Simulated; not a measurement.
NiPt, first-principles data

NiPt:
```yaml
crystal:
  lattice:
    - [1.34005, 0.77368, 4.18478]
    - [-1.34005, 0.77368, 4.18478]
    - [0.00000, -1.54736, 4.18478]
  atoms:
    - { symbol: Ni, position: [0.00000, 0.00000, 0.00000] }
    - { symbol: Pt, position: [0.50000, 0.50000, 0.50000] }
```
The run is spin-polarised; directions of the spins, atom by atom: ↓ ↓ (the moment on Pt is the smaller).

Space group R-3m (No. 166); conventional cell a = b = 2.680 Å, c = 12.554 Å, α = β = 90.00°, γ = 120.00°.

Method: PBEsol (plane waves, PAW). The cell and atoms are relaxed at this level. Other levels are named where they apply.

**Cell and energy**

```
Item                                                                  Value
-----------------------------------------------------  --------------------
Volume per atom                                                    13.02 Å³
Density                                                         16.19 g/cm³
Formation energy from the elements (no fitted shifts)  -4.2 kJ/mol of atoms
```

**Electronic structure**

```
Property                                                                    Value
------------------------------------  -------------------------------------------
Electronic character                                            metallic (no gap)
Density of states at the Fermi level  1.6 states/eV per atom (mean over ±0.08 eV)
```

**Magnetism**

```
Quantity                   Value
--------------  ----------------
Magnetic order     ferromagnetic
Net moment      0.51 μB per atom
```

**Mechanics**

```
Quantity                              Value
----------------------------------  -------
Bulk modulus (Birch–Murnaghan fit)  250 GPa
Pressure derivative B′                  5.0
```

The first step of the workflow began from a Materials Project structure, measured or hypothetical; the Crystallography Open Database copy checked does not list it. With Ni and Pt taken as one species the cell is a rhombohedrally distorted fcc lattice, close to the higher symmetry Fm-3m but not exactly of it, so it may be an ordered model of a mixed-site phase. The known ordered phase of NiPt is the tetragonal L1₀ one, not this rhombohedral cell. Symmetry was held in the PBEsol relaxation; its stability against distortions is not shown here. Magnetic state: ferromagnetic, chosen from 5 collinear starts compared on coarse meshes (ties went to the first, and starts can fall back to one state), not a proven ground state. Axis ratios of metals converge slowly with the k-mesh, so a and c are less sure than the volume. The references are the lowest solids computed at this level, not always the standard phases. Scalar-relativistic: spin–orbit coupling is off unless named, which matters more the heavier the elements.

Potentials: the later of the program's two PAW sets.
